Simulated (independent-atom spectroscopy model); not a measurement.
## X-ray reflectivity of AlAs / Sc / La / AlN / Si

Calculated: specular X-ray reflectivity by Parratt recursion with Névot-Croce roughness and Henke factors; no beam divergence or background; θ is the grazing angle of incidence, not 2θ. Photon energy 6930.3 eV; layers from the top.

```csv
layer,density (g/cm³),thickness (nm),roughness of its top (nm)
AlAs,3.71,6,0.69
Sc,2.74,2.12,0.71
La,5.91,4.14,0.35
AlN,2.8,25.7,0.33
Si,2.33,substrate,0.69
```

| θ (°) | log₁₀ R |
| --- | --- |
| 0.08 | -0.01 |
| 0.11 | -0.02 |
| 0.14 | -0.02 |
| 0.17 | -0.03 |
| 0.2 | -0.04 |
| 0.23 | -0.06 |
| 0.26 | -0.09 |
| 0.29 | -0.22 |
| 0.32 | -0.43 |
| 0.35 | -0.55 |
| 0.38 | -0.82 |
| 0.41 | -1.14 |
| 0.44 | -1.43 |
| 0.47 | -1.90 |
| 0.5 | -3.07 |
| 0.53 | -3.04 |
| 0.56 | -2.47 |
| 0.59 | -2.23 |
| 0.62 | -2.02 |
| 0.65 | -1.90 |
| 0.68 | -1.91 |
| 0.71 | -1.99 |
| 0.74 | -2.09 |
| 0.77 | -2.17 |
| 0.8 | -2.28 |
| 0.83 | -2.48 |
| 0.86 | -2.78 |
| 0.89 | -3.16 |
| 0.92 | -3.55 |
| 0.95 | -3.93 |
| 0.98 | -3.94 |
| 1.01 | -3.63 |
| 1.04 | -3.45 |
| 1.07 | -3.41 |
| 1.1 | -3.40 |
| 1.13 | -3.36 |
| 1.16 | -3.35 |
| 1.19 | -3.42 |
| 1.22 | -3.60 |
| 1.25 | -3.79 |
| 1.28 | -3.87 |
| 1.31 | -3.92 |
| 1.34 | -4.03 |
| 1.37 | -4.12 |
| 1.4 | -4.05 |
| 1.43 | -3.95 |
| 1.46 | -3.94 |
| 1.49 | -4.01 |
| 1.52 | -4.10 |
| 1.55 | -4.17 |
| 1.58 | -4.24 |
| 1.61 | -4.36 |
| 1.64 | -4.54 |
| 1.67 | -4.71 |
| 1.7 | -4.77 |
| 1.73 | -4.68 |
| 1.76 | -4.51 |
| 1.79 | -4.36 |
| 1.82 | -4.27 |
| 1.85 | -4.24 |

The reflectivity stays below one half from 0.32° on. Away from its ends the grid shows 4 minima deeper than 0.02 in log₁₀ R, and log₁₀ R is -4.2 at 1.85°.
